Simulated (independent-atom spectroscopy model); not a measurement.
**Electron backscattering and penetration of Zr₂Zn₃Ga₃**

Material: Zr₂Zn₃Ga₃, density 7.419 g/cm³ (from a DFT-relaxed cell). Monte Carlo simulation with 6000 electron tracks, free-atom Dirac elastic cross sections and the Joy-Luo stopping power; no straggling, secondaries or channelling.

Beam tilt 0° from the normal.

```
beam (keV)  backscatter coefficient  mean exit energy / beam energy  depth holding 99 % of tracks (nm)  median deposition depth (nm)  radius holding 90 % of exits (nm)
         5                     0.32                            0.70                                130                            42                                 72
        20                     0.32                            0.70                               1300                           390                                700
        25                     0.32                            0.70                               1800                           570                               1000
```

Run: 1.8 s of CPU time on 1 thread of Intel(R) Xeon(R) Processor @ 2.60GHz (shared host), peak memory 0.87 GiB.
